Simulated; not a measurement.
The relaxed structure here is a generated cell of Pt: the first start was made by placing the elements on the sites of a structure type, and the end was not matched to a known phase here, so it may be hypothetical. Known forms of Pt include space group No. 225.

A relaxed structure of Pt. These are PBE (plane waves to 420 eV, PAW, scalar-relativistic) values and carry that method's errors.

```xyz
1
Lattice="-1.6996 1.6996 1.3690 1.6996 -1.6996 1.3690 1.6996 1.6996 -1.3690" Properties=species:S:1:pos:R:3 pbc="T T T"
Pt     0.0000     0.0000     0.0000
```

**Question.** Find the space group and the Wyckoff positions (tolerance 0.01 Å).

**Answer.** Space group I4/mmm (No. 139); a = b = 3.399 Å, c = 2.738 Å, α = β = γ = 90.00°

```tsv
atom	site	symmetry	x	y	z
Pt	2a	4/mmm	0.0000	0.0000	0.0000
```

This is the AFLOW prototype A_tI2_139_a (A_a).

**Question.** Give the shortest distances between elements (the closest pairs, up to four, under 3.6 Å).

**Answer.** Pt–Pt 2.74 Å.

```yaml
volume_per_atom: 15.82 Å³
band_gap: zero (metallic)
Density of states at the Fermi level: about 1.1 states/eV/atom (0.05 eV Fermi–Dirac broadening, 22×22×22 k-mesh)
```

No spin polarisation in the result.

The run could not lose the symmetry of its start: the end is stationary, and may be a saddle point rather than a minimum.

It was reached from a disturbed copy of a Pm-3m (No. 221) cell (simple cubic type), against which it lies -0.44 eV/atom.
